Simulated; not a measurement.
SiC (rock salt), relaxed with r²SCAN (plane waves, PAW): a = 4.028 Å, b = 4.028 Å, c = 4.028 Å, α = 90.00°, β = 90.00°, γ = 90.00°.

- ΔH_f (eV/atom): 0.52
- B₀ by P(V) fit (GPa): 266

Q: The same phase is relaxed and computed with PBE in the same code. What are the cell and these values now?

A: a = b = c = 4.0554 Å, α = β = γ = 90.00°.

- ΔH_f (eV/atom) = 0.53
- B₀ by P(V) fit (GPa) = 244

Not the usual ambient phase: SiC, rock salt. All cells were relaxed under the symmetry of their starts (and spin orders); stability against distortions was not tested throughout.

Potentials: the later of the program's two PAW sets.

The program is a plane-wave DFT code.

Formation energies count from the lowest solids of the elements computed at the same level, not from gases.
